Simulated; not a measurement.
Start of a relaxation of Te8MoW3:

```cif
data_structure
_symmetry_space_group_name_H-M 'P-6m2'
_symmetry_Int_Tables_number 187
_cell_length_a 2.7364
_cell_length_b 2.7364
_cell_length_c 53.4352
_cell_angle_alpha 90.000
_cell_angle_beta 90.000
_cell_angle_gamma 120.000
_cell_volume 346.51
loop_
_atom_site_label
_atom_site_type_symbol
_atom_site_symmetry_multiplicity
_atom_site_Wyckoff_symbol
_atom_site_fract_x
_atom_site_fract_y
_atom_site_fract_z
_atom_site_occupancy
Te1 Te 2 h 0.33333 0.66667 0.97421 1
Te2 Te 2 h 0.33333 0.66667 0.22421 1
Te3 Te 2 h 0.33333 0.66667 0.47421 1
Te4 Te 2 h 0.33333 0.66667 0.72421 1
Mo1 Mo 1 a 0.00000 0.00000 0.00000 1
W1 W 2 g 0.00000 0.00000 0.75000 1
W2 W 1 b 0.00000 0.00000 0.50000 1
```

All numbers below come from an electronic-structure code, DFT PBE, scalar-relativistic, plane waves, PAW. Cutoff 420 eV, Gaussian smearing, Γ-centred meshes. Cell and atoms relax first on a coarse mesh and then on a converged one. In between, the cell is made exact in the group found at 0.06 Å. The steps can't lower the symmetry of their start. No spin polarisation.

A guess keeps its type if space group and coordination stay and the shape of the cell changes little (axis ratios within about 15 %, angles within 6°); the volume may change.

Question: Will the relaxed cell still be of the starting type?

Answer: It doesn't keep its type. The symmetry stays P-6m2 (No. 187). The volume per atom grows by 11.3 %, from 28.9 to 32.1 Å³. The shortest distance goes from 2.10 Å (Te–Mo and Te–W) to 2.74 Å (Te–Mo). The ratio c/a of the conventional cell changes by a factor of 0.51. Counting neighbours within 15 % of an atom's shortest distance, the start has Mo 6, Te 3, W 6 and the end Mo 6, Te 3, W 6. In detail, at the end Te on its first site has 3 Mo at 2.74 Å; around Mo lie 6 Te at 2.74 Å; W on a site of symmetry 3m has 6 Te at 2.74 Å; 4 more sites not described.

```xyz
12
Lattice="3.5577 0.0000 0.0000 -1.7788 3.0810 0.0000 0.0000 0.0000 35.1905" Properties=species:S:1:pos:R:3 pbc="T T T"
Te    0.0000    2.0540   33.3836
Te    0.0000    2.0540    6.9806
Te    0.0000    2.0540   15.7811
Te    0.0000    2.0540   24.5816
Te    0.0000    2.0540   28.2099
Te    0.0000    2.0540    1.8069
Te    0.0000    2.0540   10.6089
Te    0.0000    2.0540   19.4094
Mo    0.0000    0.0000    0.0000
W     0.0000    0.0000   26.3958
W     0.0000    0.0000    8.7947
W     0.0000    0.0000   17.5953
```

The last run used a 12×12×1 mesh (in the run's order of axes) for its 12-atom cell and Gaussian smearing of 0.02 eV. Weakly bound directions are ill-defined at this level, which has no dispersion term. Spin–orbit coupling, which can matter for Te and W, is left out. A structure relaxed within its symmetry needn't be a true minimum.

Wall-clock times with 12 atoms in the input, where recorded: PBE single point, 12 s; PBE cell relaxation (2 runs), 4.1 to 4.7 min each. They ran on 4 threads of Arm Neoverse V2. Launch command: `dft run input.yaml --threads 4 --pin off --max-ram 8192MiB --backend cpu --events-out ev --progress --plain --runs-dir out`. This isn't a like-for-like benchmark. The hosts were shared, and the program was a development build.
